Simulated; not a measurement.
Relaxed-ion elastic tensor of AlRu2C in space group P6_3/mmc (No. 194; Al on 2d, Ru on 4f, C on 2a) in GPa (Voigt order), the unnamed program at the PBEsol level (PAW); density 8.46 g/cm³, 11.83 Å³ per atom.

```csv
,1,2,3,4,5,6
1,307,150,197,0.0,0.0,0.0
2,150,307,197,0.0,0.0,0.0
3,197,197,452,0.0,0.0,0.0
4,0.0,0.0,0.0,70.1,0.0,0.0
5,0.0,0.0,0.0,0.0,70.1,0.0
6,0.0,0.0,0.0,0.0,0.0,78.5
```

Q: Is the crystal mechanically stable?

A: Yes: the smallest eigenvalue of C is 70.1 GPa.

Q: Work out the Voigt, Reuss and Hill averages.

A: K_V = 239, K_R = 225, K_H = 232; G_V = 78.6, G_R = 76.8, G_H = 77.7 GPa.

Q: Give Young's modulus, Poisson's ratio, Pugh's ratio and the universal anisotropy index.

A: E = 9KG/(3K + G) = 210 GPa; ν = 0.35; K/G = 2.99 (ductile by the Pugh limit of 1.75); A_U = 5G_V/G_R + K_V/K_R − 6 = 0.18.

Q: Estimate the sound speeds and the Debye temperature.

A: v_l = √((K + 4G/3)/ρ) = 6300 m/s, v_t = √(G/ρ) = 3030 m/s, mean 3410 m/s; Θ = (h/k)(3n/4πV)^(1/3) v_m = 445 K.

Q: Solve the Christoffel equation for the three sound speeds along x, y, z.

A: Eigenvalues of C_ijkl n_j n_l equal ρv². In km/s, slowest first: x 2.88, 3.05, 6.03; y 2.88, 3.05, 6.03; z 2.88, 2.88, 7.30.

Q: How much does each axis shrink under pressure?

A: Linear compressibilities β_i = Σ_j S_ij (j = 1 to 3): x 2.0, y 2.0, z 0.50 per TPa.

The start of the workflow was typed in or built on a structure type; neither database checked (COD, Materials Project) lists it. Its standing as an ambient phase is unchecked. Symmetry was held in the PBEsol relaxation; of distortions, only those at the zone centre were tested. The run is not spin-polarised. As this level gives no gap, shear constants depend on the k-mesh and smearing (Fermi–Dirac, 0.1 eV here). On the denser mesh and wider smearing of the elastic run this cell carries a stress of 0.4 GPa.

Potentials: the earlier of the program's two PAW sets. The files were generated under PBE; for other functionals the program regenerates the frozen cores, and for LDA and PBEsol the local potential too.
